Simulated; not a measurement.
An input:

Input:
```yaml
crystal:
  lattice:
    - [0.0, 2.6551460099, 2.6551460099]
    - [2.6551460099, 0.0, 2.6551460099]
    - [2.6551460099, 2.6551460099, 0.0]
  atoms:
    - { symbol: Li, position: [0.0, 0.0, 0.0] }
    - { symbol: Br, position: [0.5, 0.5, 0.5] }
kpoints:
  mp_grid: { grid: [9, 9, 9] }
  band_path:
    path:
      - [[0.0, 0.0, 0.0], [0.5, 0.0, 0.5], [0.625, 0.25, 0.625]]  # Γ-X-U
      - [[0.375, 0.375, 0.75], [0.0, 0.0, 0.0], [0.5, 0.5, 0.5], [0.5, 0.25, 0.75], [0.5, 0.0, 0.5]]  # K-Γ-L-W-X
      - [VBM, CBM]
    npoints: 18
basis: { xc_grid: 2 }
hamiltonian:
  xc: lda
  pseudopotentials: { kind: paw }
scf:
  n_extra_bands: 8
  convergence: { dr2_threshold: 0.0000000001 }
  occupations: { method: fixed }
checkpoint: { write: static.run }
output:
  forces: true
  stress: true
  eigenvalues: true
  cutoff_correction: 700 eV
  dos:
    e_range: [-15.0, 12.0]
    de: 0.05
    nscf_kmesh: { grid: [14, 14, 14] }
    projected: { site_lists: { cell: [Br, Li] } }
```

Question: How many symmetry operations and irreducible k-points will the run report?

Answer: 48 operations, 35 of 729 k-points.

Question: With a cutoff of 420 eV, how many plane waves at Γ?

Answer: 725.

It took around 4 core-seconds (rough) on shared server cores.

Space group Fm-3m (rock salt). The LDA relaxation kept the symmetry of its start; phonons on a q-mesh show no instability.

Potentials: the later of the program's two PAW sets.

The program is a plane-wave DFT code.
